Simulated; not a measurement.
The relaxed structure here is a generated cell of MoP: the first start was made by placing the elements on the sites of a structure type, and the end was not matched to a known phase here, so it may be hypothetical.

The end point of a relaxation of MoP. These are PBEsol (plane waves to 420 eV, PAW, scalar-relativistic) values and carry that method's errors.

```xyz
12
Lattice="4.0409 0.0000 0.0000 -2.0205 3.4996 0.0000 0.0000 0.0000 13.1360" Properties=species:S:1:pos:R:3 pbc="T T T"
Mo     0.0000     2.3330     9.8520
Mo     2.0205     1.1665     3.2840
Mo     0.0000     2.3330     1.0099
Mo     2.0205     1.1665     7.5779
Mo     2.0205     1.1665    12.1262
Mo     0.0000     2.3330     5.5581
P      0.0000     2.3330     3.2840
P      2.0205     1.1665     9.8520
P      0.0000     0.0000     1.1882
P      0.0000     0.0000     7.7562
P      0.0000     0.0000    11.9478
P      0.0000     0.0000     5.3798
```

Problem. Determine the symmetry and give the standard cell with its independent sites.

Solution. Space group P6₃/mmc (No. 194); a = 4.0409 Å, b = 4.0409 Å, c = 13.1360 Å, α = 90.00°, β = 90.00°, γ = 120.00°

```
atom  site  symmetry       x       y       z
----  ----  --------  ------  ------  ------
Mo      2d      -6m2  0.6667  0.3333  0.2500
Mo      4f       3m.  0.3333  0.6667  0.0769
P       2c      -6m2  0.3333  0.6667  0.2500
P       4e       3m.  0.0000  0.0000  0.0905
```

Problem. Give the shortest distances between elements (the closest pairs, up to four, under 3.6 Å).

Solution. Mo–P 2.27 Å; P–P 2.38 Å; Mo–Mo 3.09 Å.

Volume per atom: 15.48 Å³
Band gap: no gap (metallic)
Density of states at the Fermi level: about 0.40 states/eV/atom (0.05 eV Fermi–Dirac broadening, 11×11×3 k-mesh)

No spin polarisation in the result.

The run could not lose the symmetry of its start: the end is stationary, and may be a saddle point rather than a minimum.
